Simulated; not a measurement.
MgI2:
```cif
data_I2Mg
_chemical_formula_sum 'Mg1 I2'
_space_group_name_H-M_alt 'P-3m1'
_space_group_IT_number 164
_space_group_name_Hall '-P 3 2"'
_cell_length_a 4.12427
_cell_length_b 4.12427
_cell_length_c 6.83210
_cell_angle_alpha 90.000
_cell_angle_beta 90.000
_cell_angle_gamma 120.000
loop_
_atom_site_label
_atom_site_type_symbol
_atom_site_symmetry_multiplicity
_atom_site_Wyckoff_symbol
_atom_site_fract_x
_atom_site_fract_y
_atom_site_fract_z
_atom_site_occupancy
Mg1 Mg 1 a 0.00000 0.00000 0.00000 1
I1 I 2 d 0.33333 0.66667 0.24550 1
```

Relaxed with PBE+D3(BJ).

Question: Decompose the optical modes at the zone centre into irreducible representations, and say which are infrared and Raman allowed.

Answer: Point group -3m: Γ_opt = A1g + A2u + Eg + Eu. Infrared: A2u, Eu. Raman: A1g, Eg.

Question: Assign frequencies (DFPT, DFT-PBE+D3(BJ) with PAW potentials; without the LO–TO term).

Answer: Eg 66, A1g 111, Eu 177, A2u 266 cm⁻¹.

The cell was relaxed with PBE+D3(BJ) under the symmetry of its start; phonons on a q-mesh show no instability. Spin–orbit coupling is left out wherever it is not named.

Potentials: the later of the program's two PAW sets.
